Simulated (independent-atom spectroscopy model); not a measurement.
**X-ray reflectivity of Sn / BN / SrTiO₃**

Model calculation of the specular X-ray reflectivity by Parratt recursion with Névot-Croce roughness and Henke factors; no beam divergence or background; θ is the grazing angle of incidence, not 2θ. Photon energy 8047.8 eV; layers from the top.

| layer | density (g/cm³) | thickness (nm) | roughness of its top (nm) |
| --- | --- | --- | --- |
| Sn | 6.58 | 12.3 | 0.95 |
| BN | 1.9 | 4.08 | 0.29 |
| SrTiO₃ | 5.12 | substrate | 0.96 |

(θ (°), log₁₀ R): (0.100, -0.03), (0.150, -0.05), (0.200, -0.07), (0.250, -0.11), (0.300, -0.29), (0.350, -0.40), (0.400, -0.65), (0.450, -1.27), (0.500, -4.13), (0.550, -1.87), (0.600, -1.65), (0.650, -1.82), (0.700, -2.27), (0.750, -3.29), (0.800, -3.67), (0.850, -2.97), (0.900, -2.87), (0.950, -3.00), (1.000, -3.27), (1.050, -3.69), (1.100, -4.44), (1.150, -5.03), (1.200, -4.13), (1.250, -3.82), (1.300, -3.75), (1.350, -3.85), (1.400, -4.09), (1.450, -4.37), (1.500, -4.45), (1.550, -4.34), (1.600, -4.27), (1.650, -4.31), (1.700, -4.44), (1.750, -4.61), (1.800, -4.76), (1.850, -4.83), (1.900, -4.84), (1.950, -4.85), (2.000, -4.90), (2.050, -4.98), (2.100, -5.07), (2.150, -5.14), (2.200, -5.20), (2.250, -5.23), (2.300, -5.27), (2.350, -5.31), (2.400, -5.37), (2.450, -5.43), (2.500, -5.49), (2.550, -5.54)

The reflectivity stays below one half from 0.35° on. Away from its ends the grid shows 4 minima deeper than 0.02 in log₁₀ R, and log₁₀ R is -5.5 at 2.55°.
